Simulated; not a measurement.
Te2W:
```
Te2W
1.0
    3.47541     0.00000     0.00000
   -1.73770     3.00979     0.00000
    0.00000     0.00000    13.83177
Te W
4 2
Direct
  0.33333   0.66667   0.88041
  0.66667   0.33333   0.11959
  0.66667   0.33333   0.38041
  0.33333   0.66667   0.61959
  0.33333   0.66667   0.25000
  0.66667   0.33333   0.75000
```

This is the LDA-relaxed structure.

**Question.** All from LDA in a plane-wave PAW code, unless another level is named. Give the Born charges (a third of the trace).

**Answer.** Te +1.16, W -2.33 e.

**Question.** Next, the Bader charges?

**Answer.** Te -0.28, W +0.56 e.

**Question.** Predict the electronic dielectric constant ε∞ (DFPT).

**Answer.** 18.9 (xx = yy), 10.9 (zz).

Space group P6_3/mmc. The workflow started from a Materials Project entry (that database holds measured and hypothetical structures alike); the Crystallography Open Database copy checked does not list it. COD files the formula under space group No. 31, so this cell is another polymorph or a model. Its standing as an ambient phase is unchecked. Symmetry was held in the LDA relaxation; its stability against distortions is not shown here. The run is not spin-polarised. A crystal of weakly bound layers computed without a dispersion correction: the cell and the soft elastic constants depend strongly on that. Spin–orbit coupling is left out wherever it is not named.

Potentials: the later of the program's two PAW sets.
